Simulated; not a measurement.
A run. Input:

Input:
```yaml
crystal:
  lattice:
    - [-1.5846170292, 1.5846170292, 1.5846170292]
    - [1.5846170292, -1.5846170292, 1.5846170292]
    - [1.5846170292, 1.5846170292, -1.5846170292]
  atoms:
    - { symbol: W, position: [0.0, 0.0, 0.0] }
kpoints:
  mp_grid: { grid: [18, 18, 18] }
hamiltonian:
  xc: r2scan
  pseudopotentials: { paw: { folder: ./paw }, kind: paw }
scf:
  occupations: { method: gaussian, width: 0.1 }
relax:
  f_tol: 0.01
  max_steps: 60
  cell: { stress_tol: 0.015 }
output: { eigenvalues: true }
```

Output (shortened):

```
Pseudopotential: W, paw, valence charge 14
Functional definition: r2SCAN
Crystal: 1 atoms, lattice volume = 15.916 Å³
Basis set: ecut = 500 eV, 381 PW (Γ), exchange–correlation on 96×96×96 points (64 copies of the dense FFT grid, shifted against one another)
Bands: 11, of which v1, the nominal top of the filled ones, is band 7 counted from 1 (6 counted from 0)
Symmetry: 48 space group operations
Space group: Im-3m (ITA 229), of the structure as read, at distance tolerance 2.5e-5 Å
k-points: 195 of 5832
SCF iter   1: F=—  HF=-10398.278901 eV  |F-HF|=—  |Δ(HF+E_count)|=         —  Δρ=6.00e-2  dr2=4.72e-1  dr2_τ=2.37e-2  ethr=3.10e-3  ⟨swp⟩=5.0  Hψ=11254  notcnv=0
preconditioner: auto → none
SCF iter   2: F=—  HF=-10398.234455 eV  |F-HF|=—  |Δ(HF+E_count)|=   4.44e-2  Δρ=2.57e-2  dr2=4.29e-2  dr2_τ=1.51e-2  ethr=3.10e-3  ⟨swp⟩=2.8  Hψ=5476  notcnv=0  defer=14
SCF iter   3: F=—  HF=-10398.250236 eV  |F-HF|=—  |Δ(HF+E_count)|=   1.58e-2  Δρ=8.36e-3  dr2=3.49e-3  dr2_τ=3.57e-4  ethr=3.07e-4  ⟨swp⟩=3.0  Hψ=3921  notcnv=0  defer=14
SCF iter   4: F=—  HF=-10398.252994 eV  |F-HF|=—  |Δ(HF+E_count)|=   2.76e-3  Δρ=3.72e-4  dr2=8.20e-6  dr2_τ=1.25e-6  ethr=2.49e-5  ⟨swp⟩=2.4  Hψ=3472  notcnv=0  defer=14
SCF iter   5: F=—  HF=-10398.253000 eV  |F-HF|=—  |Δ(HF+E_count)|=   5.46e-6  Δρ=2.41e-5  dr2=3.65e-8  dr2_τ=6.26e-9  ethr=7.14e-10  ⟨swp⟩=4.5  Hψ=11651  notcnv=0
SCF iter   6: F=-10398.253000 eV  HF=-10398.253000 eV  |F-HF|=1.29e-10  |Δ(HF+E_count)|=  3.58e-10  Δρ=2.70e-6  dr2=3.15e-10  dr2_τ=6.70e-11  ethr=2.60e-10  ⟨swp⟩=2.0  Hψ=7192  notcnv=0
SCF 1 converged in 6 iterations: F = -10398.253000 eV  dr2 = 3.15e-10
relax step   1: F+E_penalty+E_count = -10398.25299957 eV  Δ(F+E_penalty+E_count) = +0.000e0 eV  max|allowed force component| = 0.000e0 eV/Å  Δτ_max = 0.0000 Å  P = -0.087 GPa  Ω = 15.916 Å³  (6 SCF iters, dr2 threshold 1.00e-7 eV, accepted)
Crystal: 1 atoms, lattice volume = 15.899 Å³
iter 1 solved again at ethr=7.22e-10 eV; its pass at ethr=3.10e-3 eV (dr2=1.01e-7 eV) is discarded
SCF iter   1: F=—  HF=-10398.252975 eV  |F-HF|=—  |Δ(HF+E_count)|=         —  Δρ=2.89e-5  dr2=5.66e-8  dr2_τ=1.87e-5  ethr=7.22e-10  ⟨swp⟩=2.0  Hψ=14343  notcnv=0
preconditioner: auto → none
SCF iter   2: F=—  HF=-10398.252996 eV  |F-HF|=—  |Δ(HF+E_count)|=   2.10e-5  Δρ=2.28e-5  dr2=2.74e-8  dr2_τ=7.81e-9  ethr=4.05e-10  ⟨swp⟩=2.5  Hψ=3677  notcnv=0
SCF iter   3: F=-10398.252996 eV  HF=-10398.252996 eV  |F-HF|=1.21e-8  |Δ(HF+E_count)|=   6.35e-8  Δρ=1.06e-5  dr2=5.76e-9  dr2_τ=1.44e-9  ethr=1.35e-10  ⟨swp⟩=4.3  Hψ=6801  notcnv=0
SCF 2 converged in 3 iterations: F = -10398.252996 eV  dr2 = 5.76e-9
relax step   2: F+E_penalty+E_count = -10398.25299600 eV  Δ(F+E_penalty+E_count) = +3.562e-6 eV  max|allowed force component| = 0.000e0 eV/Å  Δτ_max = 0.0000 Å  P = +0.248 GPa  Ω = 15.899 Å³  energy of the carried Pulay correction = +4.730e-6 eV  (3 SCF …
Crystal: 1 atoms, lattice volume = 15.912 Å³
iter 1 solved again at ethr=4.97e-10 eV; its pass at ethr=3.10e-3 eV (dr2=6.96e-8 eV) is discarded
SCF iter   1: F=—  HF=-10398.252991 eV  |F-HF|=—  |Δ(HF+E_count)|=         —  Δρ=2.02e-5  dr2=3.89e-8  dr2_τ=1.02e-5  ethr=4.97e-10  ⟨swp⟩=2.0  Hψ=14344  notcnv=0
preconditioner: auto → none
SCF iter   2: F=—  HF=-10398.253002 eV  |F-HF|=—  |Δ(HF+E_count)|=   1.13e-5  Δρ=1.17e-5  dr2=7.33e-9  dr2_τ=3.59e-9  ethr=2.78e-10  ⟨swp⟩=2.2  Hψ=3556  notcnv=0
SCF iter   3: F=—  HF=-10398.253002 eV  |F-HF|=—  |Δ(HF+E_count)|=   1.84e-8  Δρ=6.09e-6  dr2=1.92e-9  dr2_τ=4.51e-10  ethr=5.23e-11  ⟨swp⟩=2.9  Hψ=3631  notcnv=0
SCF iter   4: F=—  HF=-10398.253002 eV  |F-HF|=—  |Δ(HF+E_count)|=   4.16e-9  Δρ=3.47e-7  dr2=1.32e-11  dr2_τ=1.84e-12  ethr=1.37e-11  ⟨swp⟩=2.1  Hψ=3307  notcnv=0
SCF iter   5: F=—  HF=-10398.253002 eV  |F-HF|=—  |Δ(HF+E_count)|=  9.09e-12  Δρ=2.05e-7  dr2=2.34e-12  dr2_τ=6.60e-13  ethr=9.44e-14 (applied; sched 1.00e-12)  ⟨swp⟩=2.0  Hψ=3478  notcnv=0
SCF iter   6: F=-10398.253002 eV  HF=-10398.253002 eV  |F-HF|=0.00e0  |Δ(HF+E_count)|=  1.82e-12  Δρ=8.13e-8  dr2=3.94e-13  dr2_τ=4.94e-14  ethr=1.00e-12  ⟨swp⟩=4.1  Hψ=7077  notcnv=0
SCF 3 converged in 6 iterations: F = -10398.253002 eV  dr2 = 3.94e-13
relax step   3: F+E_penalty+E_count = -10398.25300197 eV  Δ(F+E_penalty+E_count) = -2.408e-6 eV  max|allowed force component| = 0.000e0 eV/Å  Δτ_max = 0.0000 Å  P =  0.000 GPa  Ω = 15.912 Å³  energy of the carried Pulay correction = +1.230e-6 eV  (6 SCF iters, accepted)
Crystal: 1 atoms, lattice volume = 15.912 Å³
iter 1 solved again at ethr=2.54e-9 eV; its pass at ethr=3.10e-3 eV (dr2=3.56e-7 eV) is discarded
SCF iter   1: F=—  HF=-10398.253002 eV  |F-HF|=—  |Δ(HF+E_count)|=         —  Δρ=1.46e-7  dr2=6.46e-13  dr2_τ=1.07e-12  ethr=2.54e-9  ⟨swp⟩=3.1  Hψ=18224  notcnv=0
preconditioner: auto → none
SCF iter   2: F=-10398.253002 eV  HF=-10398.253002 eV  |F-HF|=1.82e-12  |Δ(HF+E_count)|=  9.90e-10  Δρ=6.93e-8  dr2=1.88e-13  dr2_τ=1.11e-13  ethr=1.00e-12  ⟨swp⟩=3.1  Hψ=10163  notcnv=0
SCF 4 converged in 2 iterations: F = -10398.253002 eV  dr2 = 1.88e-13
relax step   4: F+E_penalty+E_count = -10398.25300179 eV  Δ(F+E_penalty+E_count) = +1.875e-7 eV  max|allowed force component| = 0.000e0 eV/Å  Δτ_max = 0.0000 Å  P =  0.000 GPa  Ω = 15.912 Å³  stress off target by 3.02e-4 GPa  SCF on the basis re-selected at …
basis re-selected at this cell: Δ(F+E_penalty+E_count) = +1.875e-7 eV, ΔP =  0.000 GPa vs the last step
SCF converged after 2 iterations
Stability not checked: this state was not tested for a lower state beside it, because too few of the mixer's solves of this state at the end of the SCF gave a …
Free energy (F): -10398.253002 eV
Harris-Foulkes:  -10398.253002 eV  (|F-HF|=1.82e-12)
Internal energy: -10398.249464 eV  (E = F + TS)
E sigma→0 (E₀):  -10398.251233 eV
Entropy (-TS):   -0.003537 eV (-3.537 meV/atom)
Fermi energy:    22.170383 eV
--- Per-component energies (eV) ---
  E_band       = -99.922675
  E_kinetic    = 422.160258
  E_local      = -544.761123  (includes V_loc(G=0)·N_el)
  E_nonlocal   = -24.892797
  E_hartree    = 228.608548
  E_xc         = -250.416154
  E_vxc        = -252.786500  (∫ρ·V_xc dr)
  E_paw        = -8607.771413  (= ΣΔE_a)
  E_vpaw       = -170.041690  (= ΣTr[D̂ρ^β])
  E_aug_tail   = 0.000078  (compensation charges beyond the density's cutoff)
  E_vtau       = 13.182009  (kinetic-family band-sum trace: ∫τ·v_τ [+ j·A + Jᵃ·Aᵃ] dr)
  E_ewald      = -1620.588707
  E_core_change = -0.588154  (= ΣΔE_core)
  E_smearing   = -0.003537  (= −TS)
  E_closure    = 0.000000  (closes the sum)
  Σ components = -10398.253002   (vs F -10398.253002, Δ=0.00e0)
  [band-id]    e_kinetic+e_local+e_nonlocal+2·e_hartree+e_vxc+e_vpaw+e_augmentation_tail+e_vtau = -99.922670   (vs E_band -99.922675, Δ=5.14e-6)
--- Forces (eV/Å), atoms counted from 1 ---
  atom   1  W      0.00000000     0.00000000     0.00000000
  max |Σ_I F_I| component: 0.0 eV/Å
--- Stress (GPa, compression-positive) ---
       -0.000302       0.000000       0.000000
        0.000000      -0.000302       0.000000
        0.000000       0.000000      -0.000302
  P = ⅓ Tr σ = -0.0003 GPa (-0.003 kbar)
--- Band table (eV; the first three rows and the last of 195) ---
  k-point 0: bands = ["-53.8772", "-16.7544", "-16.7544", "-16.7544", "12.0681", "20.8914", "20.8914", "20.8914", "24.7222", "24.7222", "37.3135"]
  k-point 1: bands = ["-53.8728", "-16.7989", "-16.7681", "-16.7546", "12.2245", "20.7957", "20.8697", "21.0413", "24.5648", "24.7220", "37.4460"]
  k-point 2: bands = ["-53.8601", "-16.9258", "-16.8076", "-16.7552", "12.6765", "20.5314", "20.7782", "21.4861", "24.2247", "24.7292", "37.7769"]
  k-point 194: bands = ["-53.6207", "-17.7047", "-17.7047", "-17.7047", "16.1895", "16.1895", "27.4828", "27.4828", "27.4828", "30.7088", "30.7088"]
--- Relaxed structure (3 steps of the walk, 2 accepted, 1 SCFs on fresh bases) ---
  F+E_penalty+E_count = -10398.25300179 eV   max|allowed force component| = 0.000e0 eV/Å   (the final SCF, on the basis selected at the relaxed cell)
  cell:  # Å, volume = 15.9116 Å³
    - [-1.5844735256587523, 1.5844735256587523, 1.5844735256587523]
    - [1.5844735256587523, -1.5844735256587523, 1.5844735256587523]
    - [1.5844735256587523, 1.5844735256587523, -1.5844735256587523]
  atoms:
    - { symbol: W, position: [0.0, 0.0, 0.0] }
```

Cost: about 23 core-seconds (a rough figure) on shared cores.

Symmetry was held in the r²SCAN relaxation. The run is not spin-polarised. Scalar-relativistic: spin–orbit coupling is off unless named, which matters more the heavier the elements.

Potentials: the earlier of the program's two PAW sets. The files were generated under PBE; for other functionals the program regenerates the frozen cores, and for LDA and PBEsol the local potential too.

The program is a plane-wave DFT code.
